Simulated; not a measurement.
The slice is one period of a {100} plane through atoms; its size isn't given.

All values below come from PBEsol (plane waves to 420 eV, PAW, scalar-relativistic). Inside the PAW spheres the values are not all-electron values, and peaks at nuclei hang on which shells count as valence.

```
|9987543321100000001123345789|
|8876543321100000001123345678|
|7765433221110000011122334567|
|5554433221111111111122334455|
|4443332221111111111122233344|
|3333322221112222211122223333|
|3332222222222222222222222233|
|2222222222233333332222222222|
|1111111223344444443322111111|
|1111111223445565544322111111|
|0001111234456676654432111100|
|0000112234567777765432211000|
|0000112234567888765432211000|
|0000112234677888776432211000|
|0000112234567888765432211000|
|0000112234567777765432211000|
|0001111234456676654432111100|
|1111111223445565544322111111|
|1111111223344444443322111111|
|2222222222233333332222222222|
|3332222222222222222222222233|
|3333322221112222211122223333|
|4443332221111111111122233344|
|5554433221111111111122334455|
|7765433221110000011122334567|
|8876543321100000001123345678|
|9987543321100000001123345789|
|9987543321100000001123345789|
```
Scale: ten equal steps from -1.25 (start of '0') to 1.66 (end of '9'), in the order '0123456789'. Values: log₁₀ of the valence density in e/Å³. The map has 28 points along u (one character each, u = 0 at the left) and 28 along v (v = 0 in the bottom row). The scale is logarithmic, as a density can span decades between atoms and voids.

```
|xxxx899986420000024689998xxx|
|xxx79999863100000136899997xx|
|xx7999987532110112357899997x|
|8899999864322111223468999998|
|9999998753322222223357899999|
|9999987543333333333345789999|
|9998875433333333333334578899|
|8887654333333444333333456788|
|6665433333333333333333334566|
|4433333333332111233333333334|
|2212223333310xxx013333322212|
|000122333320xxxxx02333322100|
|00011233431xxxxxxx1343321100|
|00001233431xxxxxxx1343321000|
|00011233431xxxxxxx1343321100|
|000122333320xxxxx02333322100|
|2212223333310xxx013333322212|
|4433333333332111233333333334|
|6665433333333333333333334566|
|8887654333333444333333456788|
|9998875433333333333334578899|
|9999987543333333333345789999|
|9999998753322222223357899999|
|8899999864322111223468999998|
|xx7999987532110112357899997x|
|xxx79999863100000136899997xx|
|xxxx899986420000024689998xxx|
|xxxx899986420000024689998xxx|
```
Scale: ten equal steps from 0.07 (start of '0') to 0.80 (end of '9'), in the order '0123456789'. Values: electron localisation function (ELF). The map has 28 points along u (one character each, u = 0 at the left) and 28 along v (v = 0 in the bottom row). Points within 0.5 Å of a nucleus are blanked (x), as the pseudised field means little there.

Q: Which relaxed crystal do these maps come from?
A) SnSe (rock salt)
B) ZrC (rock salt)
C) hypothetical BeTe (rock salt)

A: A, SnSe (rock salt). Atoms on the slice: Sn at (0.50, 0.50); Se at (0.00, 0.00)

All were relaxed with their symmetry unable to fall. BeTe was placed on the rocksalt prototype; in this space group it isn't among the measured cells at hand, so it is a hypothetical phase, unless it forms under other conditions; the measured ambient cells at hand have space group No. 216. Spin-orbit coupling is left out. This is one of several known forms of SnSe; the measured ambient cells at hand have space group No. 62. ZrC is run without spin polarisation.
